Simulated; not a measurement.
# Is this Si₃Mo stable against decomposition?

Theory: DFT PBE, scalar-relativistic, plane waves, PAW. All cells share a 420 eV cutoff and Γ-centred k meshes spaced at most about 0.3 Å⁻¹ (about 0.25 or finer for metals, 2π included). No spin polarisation.

Formation energies are uncorrected and refer to the elements' standard structures at the same level.

All energies are static (0 K, no zero-point motion).

The competitors are the elements and 5 reference phases of this chemical system (from databases or known types: Si2Mo, Si2Mo3, Si3Mo5, SiMo, SiMo3), relaxed at the same level; other known phases may be missing.

The candidate was reached from: Sb3Au type (P4/mmm).

```
CELL_PARAMETERS angstrom
2.54842 0.00000 0.00000
0.00000 2.54842 0.00000
0.00000 0.00000 10.12825
ATOMIC_POSITIONS crystal
Si 0.00000 0.00000 0.25298
Si 0.00000 0.00000 0.50000
Si 0.00000 0.00000 0.74702
Mo 0.00000 0.00000 0.00000
```

**Question.** Into what would it decompose?

**Answer.** Its formation energy is 0.535 eV/atom. The lowest competing mixture at this composition is this:

```csv
phase,space group,source,share of atoms,ΔE_f (eV/atom)
Si,-,element,0.2500,-0.0007
Si2Mo,I4/mmm (No. 139),COD,0.7500,-0.494
```

The lowest database cell of Si (-0.0007) lies slightly below the reference, hence the non-zero entry.

The mixture lies at -0.371 eV/atom, and the candidate lies 0.91 eV/atom above it. The candidate matches no cell in the subsets of the Crystallography Open Database and the Materials Project at hand. The margin is far too high for a likely synthesis. It holds Si–Si nets (shortest 2.50 Å).
